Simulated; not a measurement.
MoS2 (space group P-6m2), energy against volume

MoS$_{2}$ (space group P-6m2)

```
CELL_PARAMETERS angstrom
      3.17243     0.00000     0.00000
     -1.58622     2.74741     0.00000
      0.00000     0.00000    19.24011
ATOMIC_POSITIONS crystal
  Mo 0.33333 0.66667 0.00000
  Mo 0.66667 0.33333 0.67679
  Mo 0.66667 0.33333 0.32321
  S  0.66667 0.33333 0.08086
  S  0.66667 0.33333 0.91914
  S  0.33333 0.66667 0.75767
  S  0.33333 0.66667 0.24233
  S  0.33333 0.66667 0.40407
  S  0.33333 0.66667 0.59593
```

The volume is varied about the relaxed value V₀ at fixed cell shape. The atoms relax within the cell's symmetry.

These are r2SCAN+rVV10 (plane waves to 500 eV, PAW, scalar-relativistic) values and carry that method's errors. k mesh 12×12×2 (Γ-centred), Fermi-Dirac smearing 0.05 eV. The energy includes the smearing's −TS. Compression counts positive. With the shape held, the modulus is that of even scaling; a crystal free to change shape is softer. MoS2 is run without spin polarisation. MoS2 was relaxed with its symmetry unable to fall. This structure of MoS2 comes from the Materials Project and wasn't matched to a measured cell, so whether it has been observed is unchecked; the measured ambient cells at hand have space group No. 194. ΔE is measured from the relaxed starting cell.

```tsv
V (Å³/cell)	ΔE (kJ/mol of atoms)	P (GPa)
140.86	13.83	18.0
147.57	7.16	11.9
154.28	2.95	7.0
160.99	0.69	3.2
167.70	0.00	0.0
174.40	0.60	-2.6
181.11	2.25	-4.7
187.82	4.76	-6.4
194.53	7.96	-7.8
```

Read from the data:

```yaml
pressure_at_the_smallest_volume: 18.0 GPa
energy_cost_of_the_largest_compression: 143.3 meV/atom
energy_cost_of_the_largest_expansion: 82.5 meV/atom
Bulk modulus at fixed cell shape B₀ (third-order Birch-Murnaghan fit): 71.5 GPa
Pressure derivative B₀′ (fit): 4.2
equilibrium_volume_of_the_fit: 18.63 Å³/atom
Pressure for 5 % compression (fit): 4.1 GPa
```

(Under strain, the slope of the energy per volume gives the stress and its curvature an elastic modulus.)
